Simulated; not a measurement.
P2Pd:
```yaml
crystal:
  lattice:
    - [3.44646, 2.93253, 0.00000]
    - [-3.44646, 2.93253, 0.00000]
    - [-3.09283, 0.00000, 5.00796]
  atoms:
    - { symbol: P, position: [0.31033, 0.93784, 0.33400] }
    - { symbol: P, position: [0.68967, 0.06216, 0.66600] }
    - { symbol: P, position: [0.93784, 0.31033, 0.16600] }
    - { symbol: P, position: [0.06216, 0.68967, 0.83400] }
    - { symbol: Pd, position: [0.00000, 0.50000, 0.50000] }
    - { symbol: Pd, position: [0.50000, 0.00000, 0.00000] }
```

Relaxed with r²SCAN. Special points in fractions of this cell's reciprocal vectors: Γ (0.000, 0.000, 0.000); A (0.000, 0.000, 0.500); I2 (0.346, 0.346, 0.500); I (-0.346, 0.654, 0.500); M2 (-0.500, 0.500, 0.500); Y (0.500, 0.500, 0.000); L2 (0.000, 0.500, 0.500); V2 (0.000, 0.500, 0.000).

**Question.** List the band energies nearest the valence-band maximum at these points for the unnamed program at the r²SCAN with spin–orbit coupling level (PAW).

**Answer.** In eV from the valence-band maximum; about four levels below and three above (degenerate sets whole), none deeper than 8.9 eV; points with the same levels are listed once.

```tsv
k	below	above
Γ	-1.50 -1.50 -0.17 -0.17	1.27 1.27 2.50 2.50
A	-1.22 -1.22 -1.22 -1.22	1.84 1.84 1.84 1.84
I2	-1.35 -1.35 -1.35 -1.35	1.84 1.84 1.85 1.85
M2	-1.68 -1.68 -1.68 -1.68	2.62 2.62 2.62 2.62
Y	-1.67 -1.67 -0.51 -0.51	2.10 2.10 2.85 2.85
L2	-0.67 -0.67 -0.23 -0.23	0.78 0.78 1.33 1.33
V2	-1.51 -1.51 -1.04 -1.04	1.81 1.81 2.07 2.07
```

Space group C2/c. The first step of the workflow began from a Materials Project structure, measured or hypothetical; the Crystallography Open Database copy checked does not list it. Its standing as an ambient phase is unchecked. The r²SCAN relaxation kept the symmetry of its start; its stability against distortions is not shown here. No spin polarisation was allowed.

Potentials: the later of the program's two PAW sets.
